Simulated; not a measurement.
Al2Te3:
```xyz
5
Lattice="4.0875 0.0000 0.0000 -2.0437 3.5399 0.0000 0.0000 0.0000 40.0000" Properties=species:S:1:pos:R:3 pbc="T T F"
Te     2.0437     1.1800    16.5817
Al     0.0000     0.0000    17.8219
Te     0.0000     0.0000    20.3599
Al     0.0000     2.3599    22.0552
Te     2.0437     1.1800    23.4183
```
Free-standing layer in the xy plane with vacuum along z and no interaction between images.

Relaxed with r²SCAN+D4. Special points in fractions of this cell's reciprocal vectors: Γ (0.000, 0.000, 0.000); M (0.500, 0.000, 0.000); K (0.333, 0.333, 0.000).

List the band energies nearest the valence-band maximum at these points for the unnamed program at the r²SCAN+D4 with spin–orbit coupling level (PAW).

In eV from the valence-band maximum; about four levels below and three above (degenerate sets whole), none deeper than 8.9 eV; points with the same levels are listed once.

| k | below | above |
|---|---|---|
| Γ | -0.18 -0.18 0.00 0.00 | 1.84 1.84 2.76 2.76 |
| M | -1.12 -1.12 -0.44 -0.44 | 1.17 1.17 1.41 1.41 |
| K | -2.21 -1.93 -0.64 -0.52 | 1.57 1.65 2.43 |

Space group P3m1 (polar In2Se3 (zinc-blende-like)-type). The layer was typed in or built on a layer type; whether it exists free-standing was not checked. The cell was relaxed with r²SCAN+D4 under the symmetry of its start; its stability against distortions is not shown here.

Potentials: the later of the program's two PAW sets.
